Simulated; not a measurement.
Consider the following.

AlN:
```cif
data_Al4N4
_chemical_formula_sum 'Al4 N4'
_space_group_name_H-M_alt 'Fm-3m'
_space_group_IT_number 225
_space_group_name_Hall '-F 4 2 3'
_cell_length_a 4.03043
_cell_length_b 4.03043
_cell_length_c 4.03043
_cell_angle_alpha 90.000
_cell_angle_beta 90.000
_cell_angle_gamma 90.000
loop_
_atom_site_label
_atom_site_type_symbol
_atom_site_symmetry_multiplicity
_atom_site_Wyckoff_symbol
_atom_site_fract_x
_atom_site_fract_y
_atom_site_fract_z
_atom_site_occupancy
Al1 Al 4 b 0.50000 0.50000 0.50000 1
N1 N 4 a 0.00000 0.00000 0.00000 1
```
(The calculation used a cell of 2 atoms; values per cell refer to that cell.)

This is the HSE06-relaxed structure.

Question: All from plane-wave PAW HSE06, unless another level is named. Give the band gap.

Answer: 6.14 eV (indirect).

Question: Next, the smallest direct gap on the standard path?

Answer: 7.35 eV.

Question: Next, the valence-band maximum?

Answer: at Γ.

Question: And the conduction-band minimum?

Answer: at X (3 equivalent valleys).

This is a known high-pressure phase of the composition, computed here at zero pressure and temperature. Symmetry was held in the HSE06 relaxation; its stability against distortions is not shown here. The structure came from a hypothetical tenorite-type start cell, which went over to rocksalt in a first relaxation with PBEsol; the volume per atom fell by 34 % from that start. The hybrid was solved on a 9×9×9 mesh and the path; its band edges are the extreme levels among these.

Potentials: the later of the program's two PAW sets.
